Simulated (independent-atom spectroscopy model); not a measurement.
Calculated: angle-resolved photoelectron peak ratio of a uniform film on a substrate, with effective attenuation lengths from TPP-2M inelastic mean free paths (nominal band gaps) corrected for elastic scattering by the single-scattering albedo, Dirac-Hartree-Slater cross sections, magic-angle geometry in the dipole approximation. Angles are from the surface normal. Film BaTiO₃ (5.89 g/cm³) on SiC (3.21 g/cm³), photon energy 1486.7 eV, peaks Ba 3d5/2 (film) and C 1s (substrate).

Attenuation lengths: 1.19 nm for the film peak in the film, 1.85 nm for the substrate peak in the film and 2.32 nm in the substrate.

**Question.** The model is R = R∞·[1 − exp(−d/(L_f cos θ))]/exp(−d/(L_s cos θ)), with L_f and L_s the lengths of the film and substrate peaks in the film, and R∞ = 4.142 the ratio of the two bulk signals. How thick is the film?

```csv
emission angle (°),film/substrate ratio
0,5.03
10,5.13
20,5.44
30,6.03
40,7.07
45,7.87
50,8.99
55,10.6
```

**Answer.** d = 1.2 nm. At normal emission 1 − exp(−d/L_f) = 0.635 and exp(−d/L_s) = 0.523, which gives R ≈ 5.03.
